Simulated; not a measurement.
## One compound in many structure types

Candidates compared on computed values. Relaxing one composition in several structure types shows which are competitive, which pressure would favour, and how volume and gap change with structure.

PtGe2, Al2Cu type, I4/mcm serves as the reference. The reference is the lowest phase computed, which need not be the stable form in nature.

Computed with a plane-wave PAW program. energy: PBE, total energy at 0 K with the change to a 700 eV cutoff added (comparable within one formula alone); volume per atom: PBE, relaxed cell; gap: PBE; bulk modulus: PBE, equation-of-state fit.

The figures follow from the printed values by these rules: ΔE = E − E_ref; ΔV = V − V_ref; temperature scale ΔE/k_B = 11.605 K/meV × ΔE.

| crystal | E (eV/atom) | V (Å³/atom) | gap (eV) | B₀ (GPa) | ΔE (meV/atom) | ΔV (Å³/atom) | ΔE/k_B (K) |
|---|---|---|---|---|---|---|---|
| PtGe2, AlB2 type, P6/mmm | −7037.418 | 17.42 | 0.00 | 106 | 420 | −0.09 | 4900 |
| PtGe2, C49 type, Cmcm | −7037.725 | 17.58 | 0.00 | – | 113.0 | 0.07 | 1300 |
| PtGe2, Al2Cu type, I4/mcm, reference | −7037.838 | 17.51 | 0.00 | 115 | 0.0 | 0.00 | 0 |
| PtGe2, MoSi2 or CaC2 type | −7037.643 | 17.59 | 0.00 | 106 | 195.0 | 0.08 | 2300 |
| PtGe2, C54 type, Fddd | −7037.669 | 17.52 | 0.00 | 103 | 169.0 | 0.01 | 2000 |

Started from generated or typed cells, with no claim that the phase is known: PtGe2, AlB2 type, P6/mmm; PtGe2, C49 type, Cmcm; PtGe2, Al2Cu type, I4/mcm; PtGe2, MoSi2 or CaC2 type; PtGe2, C54 type, Fddd. The cell started as C49 kept the space group Cmcm but relaxed to clearly unequal short axes, which are nearly equal in true C49, so its row stands for a strongly distorted form. No gap (0.00) means none at this level, which can close a small real gap. Spin–orbit coupling is left out unless named.

Worked for PtGe2, C54 type, Fddd:

ΔE = 1000 × (−7037.669 − (−7037.838)) = 169.0 meV/atom; ΔV = 17.52 − 17.51 = 0.01 Å³/atom; ΔE/k_B: 11.605 × 169.0 = 2000 K.

Ranking by ΔE, lowest first: PtGe2, Al2Cu type, I4/mcm (0.0 ± 5.0), PtGe2, C49 type, Cmcm (113.0 ± 5.0), PtGe2, C54 type, Fddd (169.0 ± 5.0), PtGe2, MoSi2 or CaC2 type (195.0 ± 5.0), PtGe2, AlB2 type, P6/mmm (420 ± 5.0). The ± follows from allowances picked for this note (energy 0.004 eV/atom, 3 meV/atom on the figure itself), carried to first order and added in quadrature, each row's own inputs moving alone; ≈ joins neighbours closer than their two ± added in quadrature.

Only the AlB2 type is denser than the reference, by 0.09 Å³/atom. Pressure therefore favours it slightly, but it starts 420 meV/atom higher. The other rows are no denser than the reference, so modest pressure gives them no advantage.

Vibrational free energy is left out, and phases that were not computed could lie lower. Rows are a sample of the computed phases of this formula. Limits of the draw: a spread of over 30 meV/atom, none over 0.9 eV/atom above the reference, within 8 meV/atom of the lowest or within 3 meV/atom of a neighbour. As a rule kept out of such tables: 4f compounds, open-shell compounds run without a Hubbard term, cells found unstable in the tests at hand, cells close to a higher symmetry, and runs set to a pressure or over 12 % in volume from the crystal's fullest run. A dash marks a value that is not given here.
